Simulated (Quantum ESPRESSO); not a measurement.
Field gradients of Sr3AlO4F from PBE PAW (JTH datasets; density from pw.x of a modified build of Quantum ESPRESSO, gradients reconstructed from it by a script). The input of pw.x:

```
&CONTROL
  calculation = 'scf'
  prefix = 'x'
  pseudo_dir = './pseudo'
  outdir = './out'
  tprnfor = .true.
/
&SYSTEM
  ibrav = 0
  nat = 18
  ntyp = 4
  ecutwfc = 45
  ecutrho = 180
  occupations = 'fixed'
  nbnd = 68
/
&ELECTRONS
  conv_thr = 1e-11
/
ATOMIC_SPECIES
Sr 87.620 Sr.GGA_PBE-JTH.UPF
Al 26.982 Al.GGA_PBE-JTH.UPF
O 15.999 O.GGA_PBE-JTH.UPF
F 18.998 F.GGA_PBE-JTH.UPF
CELL_PARAMETERS angstrom
   -3.417890000000     3.417890000000     5.631305000000
    3.417890000000    -3.417890000000     5.631305000000
    3.417890000000     3.417890000000    -5.631305000000
ATOMIC_POSITIONS crystal
Sr     0.831260000000     0.331260000000     0.162520000000
Sr     0.168740000000     0.668740000000     0.837480000000
Sr     0.331260000000     0.168740000000     0.500000000000
Sr     0.668740000000     0.831260000000     0.500000000000
Sr     0.250000000000     0.250000000000    -0.000000000000
Sr     0.750000000000     0.750000000000    -0.000000000000
Al     0.750000000000     0.250000000000     0.500000000000
Al     0.250000000000     0.750000000000     0.500000000000
O      0.505830000000     0.005830000000     0.215500000000
O      0.494170000000     0.994170000000     0.784500000000
O      0.005830000000     0.790330000000     0.500000000000
O      0.994170000000     0.209670000000     0.500000000000
O      0.790330000000     0.290330000000     0.784500000000
O      0.209670000000     0.709670000000     0.215500000000
O      0.290330000000     0.505830000000     0.500000000000
O      0.709670000000     0.494170000000     0.500000000000
F      0.500000000000     0.500000000000    -0.000000000000
F      0.000000000000    -0.000000000000    -0.000000000000
K_POINTS automatic
5 5 5 0 0 0
```
Geometry: a computed entry of the Materials Project; it was not checked against measured cells. It is Sr3AlO4F in I4/mcm; whether this form has been observed was not checked. Stability against distortions was not tested.

Vzz is the sum of three terms, each taken along its main axis: the smooth valence density, the ions (nucleus and frozen core) with the augmentation charges of all other spheres, and the all-electron minus smooth density in the atom's own sphere. The split hangs on the datasets.  Cores are frozen. Against all-electron runs on small test molecules, this scheme's |Vzz| missed by −7 % on Al, −2 to +6 % on O, −6 to +4 % (−29 % in KF) on F. Sr had no test against all-electron runs.

| site | smooth valence density | ions and other spheres | own sphere | Vzz (a.u.) |
|---|---|---|---|---|
| Sr1 (atoms 1, 2, 3, 4) | -0.029 | 0.031 | [?] | [?] |
| Sr2 (atoms 5, 6) | -0.054 | 0.061 | [?] | [?] |
| Al (atoms 7, 8) | -0.214 | 0.191 | [?] | [?] |
| O (atoms 9, 10, 11, 12, 13, 14, …) | 0.000 | -0.051 | [?] | [?] |
| F (atoms 17, 18) | 0.162 | -0.154 | [?] | [?] |

### Question
Fill in the missing entries.

### Answer

- Sr1 (atoms 1, 2, 3, 4), own sphere: 0.303
- Sr1 (atoms 1, 2, 3, 4), Vzz (a.u.): 0.305
- Sr2 (atoms 5, 6), own sphere: 0.462
- Sr2 (atoms 5, 6), Vzz (a.u.): 0.469
- Al (atoms 7, 8), own sphere: -0.135
- Al (atoms 7, 8), Vzz (a.u.): -0.158
- O (atoms 9, 10, 11, 12, 13, 14, …), own sphere: -0.160
- O (atoms 9, 10, 11, 12, 13, 14, …), Vzz (a.u.): -0.210
- F (atoms 17, 18), own sphere: 0.066
- F (atoms 17, 18), Vzz (a.u.): 0.073
